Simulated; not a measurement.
VGaNi6 (space group P4/mmm)

```xyz
8
Lattice="3.5155 0.0000 0.0000 0.0000 3.5155 0.0000 0.0000 0.0000 7.0201" Properties=species:S:1:pos:R:3 pbc="T T T"
V      0.0000     0.0000     3.5100
Ga     0.0000     0.0000     0.0000
Ni     1.7578     1.7578     0.0000
Ni     1.7578     1.7578     3.5100
Ni     1.7578     0.0000     1.8013
Ni     1.7578     0.0000     5.2187
Ni     0.0000     1.7578     1.8013
Ni     0.0000     1.7578     5.2187
```

This relaxed cell (volume V₀) is scaled evenly in all directions, its shape held. The atoms relax within the cell's symmetry.

Calculation: PBEsol (plane waves to 420 eV, PAW, scalar-relativistic). k mesh 13×13×7 (Γ-centred), Fermi-Dirac smearing 0.05 eV. E stands for the smeared free energy. Compression counts positive. With the shape held, the modulus is that of even scaling; a crystal free to change shape is softer. This structure of VGaNi6 comes from the Materials Project and wasn't matched to a measured cell, so whether it has been observed is unchecked. VGaNi6 is run without spin polarisation. VGaNi6 was relaxed with its symmetry unable to fall. The zero of ΔE is the relaxed starting cell. The last digit holds for this mesh only.

```csv
V (Å³/atom),ΔE (meV/atom)
9.760,92.9
9.941,62.3
10.122,38.5
10.303,20.9
10.483,9.0
10.664,2.2
10.845,0.0
11.026,2.0
11.206,7.9
11.387,17.3
11.568,29.8
11.749,withheld
11.929,63.0
```

Question: Fit a third-order Birch-Murnaghan form (E₀, V₀, B₀, B₀′ free) to the given rows and predict ΔE at V = 11.749.

Answer: Least squares on the 12 given rows: ΔE = E₀ + (9V₀B₀/16)·y²·[2 + (B₀′ − 4)y], y = (V₀/V)^(2/3) − 1, with V₀ = 10.845 Å³/atom, B₀ = 223.9 GPa (160.2 GPa = 1 eV/Å³; the term in eV is multiplied by 1000), B₀′ = 4.78, E₀ = 0.01 meV/atom; root-mean-square residual 0.03 meV/atom. At 11.749 the fit gives 45.1 meV/atom; the calculation gives 45.1 meV/atom, the same to the digits shown. For the pressure the fit gives -14.8 GPa against the computed -14.8 GPa.

(Under strain, the slope of the energy per volume gives the stress and its curvature an elastic modulus.)
